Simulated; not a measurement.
BBi (honeycomb monolayer), relaxed with r2SCAN, was run in a PAW code under altered settings. All numbers are computed, without spin polarisation but where a row says otherwise.

```yaml
crystal:
  lattice:
    - [3.85480, 0.00000, 0.00000]
    - [-1.92740, 3.33836, 0.00000]
    - [0.00000, 0.00000, 24.60000]
  atoms:
    - { symbol: B, position: [0.33333, 0.66667, 0.32353] }
    - { symbol: Bi, position: [0.66667, 0.33333, 0.34313] }
```
The sheet repeats along a and b alone.

The base run's other keys:
```yaml
crystal:
  periodic: [true, true, false]
kpoints:
  mp_grid: { grid: [6, 6, 1] }
hamiltonian:
  xc: pbe
scf:
  occupations: { method: fixed }
  n_extra_bands: 4
```

It takes 7 iterations with 6239 plane waves at 420 eV and 7 k points, and leaves a mean stress of +0.52 N/m. The gap over this mesh is 0.481 eV. It ran on 4 threads of Arm Neoverse N1, on a shared host.

Outcomes, with energy and stress as changes against the base:

| setting | outcome | ΔF (meV/atom) | Δ mean stress (N/m) | gap on the mesh (eV) | iterations | wall time |
| --- | --- | --- | --- | --- | --- | --- |
| scf.mixing.ndim: 2 | converged | 0.0 | 0.00 | 0.481 | 11 | 2.6 s |
| scf.mixing.beta: 1.0 | converged | 0.0 | 0.00 | 0.481 | 7 | 2.2 s |
| kpoints.mp_grid.grid: [2, 2, 1] | converged | +851 | +1.61 | 1.341 | 8 | 1.1 s |
| scf.occupations: gaussian 0.001 | converged | 0.0 | 0.00 | 0.481 | 7 | 2.4 s |
| scf.occupations: methfessel_paxton 0.2 | converged | +0.5 | 0.00 | 0.477 | 6 | 2.1 s |
| accuracy: low | converged | 0.0 | 0.00 | 0.481 | 7 | 2.2 s |
| scf.occupations: methfessel_paxton 0.05 | converged | 0.0 | 0.00 | 0.481 | 7 | 2 s |
| scf.convergence.dr2_threshold: 1e-12 | converged | 0.0 | 0.00 | 0.481 | 10 | 2.5 s |
| basis.ecutwfc: 900 | converged | -1.7 | 0.00 | 0.481 | 7 | 5.9 s |
| basis.xc_grid: 1 | converged | 0.0 | 0.00 | 0.481 | 7 | 2.1 s |
| hamiltonian.xc: pbesol | converged | – | -0.99 | 0.493 | 7 | 2.3 s |
| scf.max_iter: 1 | not converged | – | – | – | 1 | 1 s |
| basis.ecutwfc: 160 | converged, warned | +23915 | +1.85 | 0.081 | 9 | 0.99 s |

A dash marks a value that wasn't obtained or can't be compared. Stress is positive in compression. The base took 2.2 s.

- kpoints.mp_grid.grid: [2, 2, 1]. The free energy moves by +851 meV an atom, the mean stress by +1.61 N/m and the gap on the mesh by +0.860 eV (to 1.341). The gap changes mostly because other points are sampled; a mesh that misses a band edge overestimates it. The mesh is too coarse.
- basis.ecutwfc: 900. 19369 plane waves in place of 6239. The free energy moves by -1.7 meV an atom, the mean stress by 0.00 N/m and the gap on the mesh by 0.000 eV (to 0.481). The base cutoff was converged to that degree.
- hamiltonian.xc: pbesol. The mean stress moves by -0.99 N/m and the gap on the mesh by +0.012 eV (to 0.493). It's another functional on the same cell, so totals aren't comparable.
- scf.max_iter: 1. The calculation stopped without meeting its thresholds. It stopped after 1 iteration; the base needs 7. Nothing that it printed is a property of the solid. Error: did not converge after 1 iteration: dr2 = 2.96e-2 (threshold 1.00e-7), under the density mixer `msr1`, which `scf.mixing.algorithm: auto` chose by the deck's other keys (type `scf.mixing.algorithm: msr1` to keep it) […]
- basis.ecutwfc: 160. 1395 plane waves in place of 6239. The free energy moves by +23915 meV an atom, the mean stress by +1.85 N/m and the gap on the mesh by -0.400 eV (to 0.081). The basis is too small: these are errors of the cutoff. Warned: cutoff below recommended, metallic iterate, slab electrons at coulomb cutoff.

Within 1 meV an atom, 0.1 N/m and 0.005 eV of the base stay: scf.mixing.ndim: 2; scf.mixing.beta: 1.0; scf.occupations: gaussian 0.001; scf.occupations: methfessel_paxton 0.2; accuracy: low; scf.occupations: methfessel_paxton 0.05; scf.convergence.dr2_threshold: 1e-12; basis.xc_grid: 1.

Spin-orbit coupling is left out; in compounds of Pb, Bi, Tl or Hg it can lower a gap by up to about 1 eV, split its edges or invert the bands.
